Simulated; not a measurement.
A run. Input:

Input:
```yaml
crystal:
  lattice:
    - [0.0, 2.4377173737, 2.4377173737]
    - [2.4377173737, 0.0, 2.4377173737]
    - [2.4377173737, 2.4377173737, 0.0]
  atoms:
    - { symbol: Pb, position: [0.0, 0.0, 0.0] }
kpoints:
  mp_grid: { grid: [14, 14, 14] }
basis: { xc_grid: 2 }
hamiltonian:
  xc: lda
  pseudopotentials: { paw: { folder: ./paw }, kind: paw }
scf:
  occupations: { method: gaussian, width: 0.1 }
relax:
  f_tol: 0.002
  max_steps: 60
  cell: { stress_tol: 0.008 }
output: { eigenvalues: true }
```

Output (shortened):

```
Pseudopotential: Pb, paw, valence charge 14
Functional definition: SPW92
Crystal: 1 atoms, lattice volume = 28.972 Å³
Basis set: ecut = 420 eV, 537 PW (Γ), exchange–correlation on 48×48×48 points (8 copies of the dense FFT grid, shifted against one another)
Bands: 11, of which v1, the nominal top of the filled ones, is band 7 counted from 1 (6 counted from 0)
Symmetry: 48 space group operations
Space group: Fm-3m (ITA 225), of the structure as read, at distance tolerance 3.1e-5 Å
k-points: 104 of 2744
SCF iter   1: F=—  HF=-11604.168205 eV  |F-HF|=—  |Δ(HF+E_count)|=         —  Δρ=1.04e-2  dr2=4.16e-2  ethr=3.10e-3  ⟨swp⟩=6.0  Hψ=7919  notcnv=0
preconditioner: auto → none
SCF iter   2: F=—  HF=-11604.153344 eV  |F-HF|=—  |Δ(HF+E_count)|=   1.49e-2  Δρ=5.63e-3  dr2=1.35e-2  ethr=2.97e-4  ⟨swp⟩=1.8  Hψ=2134  notcnv=0  defer=5
SCF iter   3: F=—  HF=-11604.147332 eV  |F-HF|=—  |Δ(HF+E_count)|=   6.01e-3  Δρ=9.32e-4  dr2=1.41e-4  ethr=9.65e-5  ⟨swp⟩=2.0  Hψ=2017  notcnv=0  defer=6
SCF iter   4: F=—  HF=-11604.147275 eV  |F-HF|=—  |Δ(HF+E_count)|=   5.71e-5  Δρ=1.37e-4  dr2=7.95e-6  ethr=1.01e-6  ⟨swp⟩=2.0  Hψ=2043  notcnv=0  defer=24
SCF iter   5: F=—  HF=-11604.147272 eV  |F-HF|=—  |Δ(HF+E_count)|=   3.32e-6  Δρ=2.40e-5  dr2=1.18e-7  ethr=5.68e-8  ⟨swp⟩=2.2  Hψ=1763  notcnv=0  defer=24
SCF iter   6: F=-11604.147272 eV  HF=-11604.147272 eV  |F-HF|=1.23e-9  |Δ(HF+E_count)|=   4.88e-9  Δρ=2.94e-6  dr2=1.29e-9  ethr=7.14e-10  ⟨swp⟩=7.1  Hψ=5954  notcnv=0
SCF 1 converged in 6 iterations: F = -11604.147272 eV  dr2 = 1.29e-9
relax step   1: F+E_penalty+E_count = -11604.14727153 eV  Δ(F+E_penalty+E_count) = +0.000e0 eV  max|allowed force component| = 0.000e0 eV/Å  Δτ_max = 0.0000 Å  P = +0.204 GPa  Ω = 28.972 Å³  (6 SCF iters, dr2 threshold 1.00e-7 eV, accepted)
Crystal: 1 atoms, lattice volume = 29.105 Å³
iter 1 solved again at ethr=2.86e-9 eV; its pass at ethr=3.10e-3 eV (dr2=4.01e-7 eV) is discarded
SCF iter   1: F=—  HF=-11604.147316 eV  |F-HF|=—  |Δ(HF+E_count)|=         —  Δρ=7.78e-5  dr2=1.73e-6  ethr=2.86e-9  ⟨swp⟩=3.6  Hψ=10852  notcnv=0
preconditioner: auto → none
SCF iter   2: F=—  HF=-11604.147316 eV  |F-HF|=—  |Δ(HF+E_count)|=   5.69e-7  Δρ=2.72e-5  dr2=1.10e-7  ethr=2.86e-9  ⟨swp⟩=2.0  Hψ=1864  notcnv=0
SCF iter   3: F=-11604.147316 eV  HF=-11604.147316 eV  |F-HF|=1.02e-8  |Δ(HF+E_count)|=   3.75e-8  Δρ=1.15e-5  dr2=1.81e-8  ethr=4.40e-10  ⟨swp⟩=5.6  Hψ=4891  notcnv=0
SCF 2 converged in 3 iterations: F = -11604.147316 eV  dr2 = 1.81e-8
relax step   2: F+E_penalty+E_count = -11604.14731561 eV  Δ(F+E_penalty+E_count) = -4.408e-5 eV  max|allowed force component| = 0.000e0 eV/Å  Δτ_max = 0.0000 Å  P = -0.040 GPa  Ω = 29.105 Å³  energy of the carried Pulay correction = -2.373e-5 eV  (3 SCF …
Crystal: 1 atoms, lattice volume = 29.083 Å³
iter 1 solved again at ethr=1.01e-10 eV; its pass at ethr=3.10e-3 eV (dr2=1.42e-8 eV) is discarded
SCF iter   1: F=—  HF=-11604.147322 eV  |F-HF|=—  |Δ(HF+E_count)|=         —  Δρ=1.23e-5  dr2=3.73e-8  ethr=1.01e-10  ⟨swp⟩=3.4  Hψ=10813  notcnv=0
preconditioner: auto → none
SCF iter   2: F=-11604.147322 eV  HF=-11604.147322 eV  |F-HF|=3.11e-10  |Δ(HF+E_count)|=   1.70e-8  Δρ=1.86e-6  dr2=4.08e-10  ethr=2.80e-11  ⟨swp⟩=3.2  Hψ=4925  notcnv=0
SCF 3 converged in 2 iterations: F = -11604.147322 eV  dr2 = 4.08e-10
relax step   3: F+E_penalty+E_count = -11604.14732216 eV  Δ(F+E_penalty+E_count) = -6.545e-6 eV  max|allowed force component| = 0.000e0 eV/Å  Δτ_max = 0.0000 Å  P =  0.000 GPa  Ω = 29.083 Å³  energy of the carried Pulay correction = -1.987e-5 eV  (2 SCF …
Crystal: 1 atoms, lattice volume = 29.083 Å³
iter 1 solved again at ethr=1.91e-7 eV; its pass at ethr=3.10e-3 eV (dr2=2.68e-5 eV) is discarded
SCF iter   1: F=—  HF=-11604.147339 eV  |F-HF|=—  |Δ(HF+E_count)|=         —  Δρ=7.45e-6  dr2=3.67e-9  ethr=1.91e-7  ⟨swp⟩=3.6  Hψ=11582  notcnv=0
preconditioner: auto → none
SCF iter   2: F=—  HF=-11604.147341 eV  |F-HF|=—  |Δ(HF+E_count)|=   1.86e-6  Δρ=3.37e-6  dr2=6.12e-10  ethr=2.62e-11  ⟨swp⟩=2.3  Hψ=1878  notcnv=0
SCF iter   3: F=—  HF=-11604.147341 eV  |F-HF|=—  |Δ(HF+E_count)|=  1.15e-10  Δρ=6.42e-7  dr2=2.76e-11  ethr=4.37e-12  ⟨swp⟩=1.0  Hψ=1144  notcnv=0
SCF iter   4: F=-11604.147341 eV  HF=-11604.147341 eV  |F-HF|=3.64e-12  |Δ(HF+E_count)|=  3.64e-12  Δρ=2.96e-8  dr2=2.44e-13  ethr=1.00e-12  ⟨swp⟩=4.7  Hψ=6357  notcnv=0
SCF 4 converged in 4 iterations: F = -11604.147341 eV  dr2 = 2.44e-13
relax step   4: F+E_penalty+E_count = -11604.14734109 eV  Δ(F+E_penalty+E_count) = -1.894e-5 eV  max|allowed force component| = 0.000e0 eV/Å  Δτ_max = 0.0000 Å  P =  0.000 GPa  Ω = 29.083 Å³  stress off target by 1.83e-4 GPa  SCF on the basis re-selected at …
basis re-selected at this cell: Δ(F+E_penalty+E_count) = -1.894e-5 eV, ΔP = +0.000 GPa vs the last step
SCF converged after 4 iterations
Stability not checked: this state was not tested for a lower state beside it, because too few of the mixer's solves of this state at the end of the SCF gave a …
Free energy (F): -11604.147341 eV
Harris-Foulkes:  -11604.147341 eV  (|F-HF|=3.64e-12)
Internal energy: -11604.145327 eV  (E = F + TS)
E sigma→0 (E₀):  -11604.146334 eV
Entropy (-TS):   -0.002014 eV (-2.014 meV/atom)
Fermi energy:    11.478359 eV
--- Per-component energies (eV) ---
  E_band       = -29.698704
  E_kinetic    = 294.488634
  E_local      = -954.268721  (includes V_loc(G=0)·N_el)
  E_nonlocal   = 309.256206
  E_hartree    = 366.046891
  E_xc         = -204.914530
  E_vxc        = -139.554987  (∫ρ·V_xc dr)
  E_paw        = -10089.309517  (= ΣΔE_a)
  E_vpaw       = -271.713624  (= ΣTr[D̂ρ^β])
  E_aug_tail   = -0.000009  (compensation charges beyond the density's cutoff)
  E_ewald      = -1325.366658
  E_core_change = -0.077624  (= ΣΔE_core)
  E_smearing   = -0.002014  (= −TS)
  E_closure    = 0.000000  (closes the sum)
  Σ components = -11604.147341   (vs F -11604.147341, Δ=0.00e0)
  [band-id]    e_kinetic+e_local+e_nonlocal+2·e_hartree+e_vxc+e_vpaw+e_augmentation_tail = -29.698719   (vs E_band -29.698704, Δ=-1.51e-5)
--- Forces (eV/Å), atoms counted from 1 ---
  atom   1  Pb     0.00000000     0.00000000     0.00000000
  max |Σ_I F_I| component: 0.0 eV/Å
--- Stress (GPa, compression-positive) ---
       -0.000183       0.000000       0.000000
        0.000000      -0.000183       0.000000
        0.000000       0.000000      -0.000183
  P = ⅓ Tr σ = -0.0002 GPa (-0.002 kbar)
--- Band table (eV; the first three rows and the last of 104) ---
  k-point 0: bands = ["-5.5620", "-5.5620", "-5.5620", "-5.3995", "-5.3995", "-0.6579", "19.1035", "19.1035", "19.1035", "21.3015", "23.3570"]
  k-point 1: bands = ["-5.5624", "-5.5535", "-5.5535", "-5.4002", "-5.4002", "-0.5556", "17.8855", "18.9765", "18.9765", "21.1051", "23.8344"]
  k-point 2: bands = ["-5.5646", "-5.5342", "-5.5342", "-5.3974", "-5.3974", "-0.2478", "15.6500", "18.6517", "18.6517", "20.8779", "24.4436"]
  k-point 103: bands = ["-5.5578", "-5.5552", "-5.4347", "-5.3409", "-5.2076", "4.7797", "9.4816", "10.5327", "11.7514", "21.9881", "22.7750"]
--- Relaxed structure (3 steps of the walk, 3 accepted, 1 SCFs on fresh bases) ---
  F+E_penalty+E_count = -11604.14734109 eV   max|allowed force component| = 0.000e0 eV/Å   (the final SCF, on the basis selected at the relaxed cell)
  cell:  # Å, volume = 29.0833 Å³
    - [0.0, 2.4408332699669324, 2.4408332699669324]
    - [2.4408332699669324, 0.0, 2.4408332699669324]
    - [2.4408332699669324, 2.4408332699669324, 0.0]
  atoms:
    - { symbol: Pb, position: [0.0, 0.0, 0.0] }
```

Cost: very roughly 12 core-seconds on shared cores.

Symmetry was held in the LDA relaxation. Spin–orbit coupling is left out wherever it is not named.

Potentials: the earlier of the program's two PAW sets. The files were generated under PBE; for other functionals the program regenerates the frozen cores, and for LDA and PBEsol the local potential too.

The program is a plane-wave DFT code.
